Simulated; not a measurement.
KNbO$_{3}$:
```
CELL_PARAMETERS angstrom
      3.94310     0.00000     0.00000
      0.00000     3.94310     0.00000
      0.00000     0.00000     3.99328
ATOMIC_POSITIONS crystal
  Nb 0.50000 0.50000 0.44212
  K  0.00000 0.00000 0.93095
  O  0.50000 0.50000 0.91188
  O  0.50000 0.00000 0.41052
  O  0.00000 0.50000 0.41052
```

Cartesian axes are those of the cell as given.

**Question.** Give the high-frequency dielectric tensor and the Born effective charge tensors of the independent atoms from DFPT, LDA (plane waves, PAW).

**Answer.** 
ε∞:
```
6.17  0.00  0.00
0.00  6.17  0.00
0.00  0.00  5.44
```
Z* of atom 1 (Nb), rows: field, columns: displacement, in e:
```
9.23  0.00  0.00
0.00  9.23  0.00
0.00  0.00  7.82
```
Z* of atom 2 (K), rows: field, columns: displacement, in e:
```
1.14  0.00  0.00
0.00  1.14  0.00
0.00  0.00  1.17
```
Z* of atom 3 (O), rows: field, columns: displacement, in e:
```
-1.62   0.00   0.00
 0.00  -1.62   0.00
 0.00   0.00  -5.95
```
Z* of atom 4 (O), rows: field, columns: displacement, in e:
```
-1.75   0.00   0.00
 0.00  -7.00   0.00
 0.00   0.00  -1.52
```

Space group P4mm. This is a known high-temperature phase of the composition, computed here at zero pressure and temperature. The LDA relaxation kept the symmetry of its start. At this level the phase is dynamically unstable (imaginary phonons). No spin polarisation was allowed. Scalar-relativistic: spin–orbit coupling is off unless named, which matters more the heavier the elements.

Potentials: the later of the program's two PAW sets.
